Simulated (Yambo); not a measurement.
BSE-type run in Yambo on Sr₂TiO₄ (space group I4/mmm, No. 139), at zero momentum.

Quantum ESPRESSO step (LDA, PseudoDojo standard norm-conserving files, scalar-relativistic):
```
&CONTROL
  calculation = 'nscf'
  pseudo_dir = './pseudo'
  outdir = './out'
/
&SYSTEM
  ibrav = 0
  nat = 7
  ntyp = 3
  ecutwfc = 84.0
  ecutrho = 336.0
  occupations = 'fixed'
  force_symmorphic = .true.
  nbnd = 67
/
&ELECTRONS
  conv_thr = 7.000000000000001e-09
  diago_full_acc = .true.
  diago_thr_init = 1e-08
/
ATOMIC_SPECIES
O 15.9990 O.upf
Ti 47.8670 Ti.upf
Sr 87.6200 Sr.upf
CELL_PARAMETERS angstrom
 -1.948120000000   1.948120000000   6.297190000000
  1.948120000000  -1.948120000000   6.297190000000
  1.948120000000   1.948120000000  -6.297190000000
ATOMIC_POSITIONS crystal
O   0.841980000000   0.841980000000   0.000000000000
O   0.158020000000   0.158020000000   0.000000000000
O   0.500000000000   0.000000000000   0.500000000000
O   0.000000000000   0.500000000000   0.500000000000
Ti   0.000000000000   0.000000000000   0.000000000000
Sr   0.645350000000   0.645350000000  -0.000000000000
Sr   0.354650000000   0.354650000000   0.000000000000
K_POINTS automatic
6 6 6 0 0 0
```

Yambo input:
```
rim_cut
optics
bse
bss
dipoles
em1s
RandQpts= 1000000
RandGvec= 1 Ry
FFTGvecs= 40 Ry
Chimod= "HARTREE"
BSKmod= "SEX"
BSEmod= "resonant"
BSSmod= "hs"
BSENGexx= 15 Ry
BSENGBlk= 3 Ry
% KfnQP_E
 2.02 | 1.0 | 1.0 |
%
% BSEQptR
 1 | 1 |
%
% BSEBands
 17 | 33 |
%
% BEnRange
 0.0 | 9.1 | eV
%
% BDmRange
 0.15 | 0.15 | eV
%
BEnSteps= 182
% BLongDir
 0.0 | 0.0 | 1.0 |
%
BSHayTrs= -0.02
BSSNEig= 24
WRbsWF
% BndsRnXs
 2 | 63 |
%
NGsBlkXs= 3 Ry
% LongDrXs
 1.0 | 1.0 | 1.0 |
%
```

From the report:

The dimension is k points × valence × conduction bands = 216 × 12 × 5 = 12960.
```
  [SLEPC] Approach                          : Krylov-Schur
  [SLEPC] Number of requested eigenvalues   :  24
  [SLEPC] Number of eigenvalues        [NEV]:  24
   [K] Dimension                                    :  12960
   [K] Bands                                        :   17   33
   [K] Exchange res                                 : yes
   [K] Correlation res                              : yes
   [K] W interaction is bare                        : no
   [K] RL vectors exchange                          :   651
   [K] RL vectors correlation                       :   63
   [W] Matrix size                                  :   63
   [W] Bands                                        :    2   63
   [W] Coulomb Cutoff                               : none
   [W] Hxc Kernel                                   : HARTREE
```

Geometry of the Materials Project entry, not relaxed at this level.
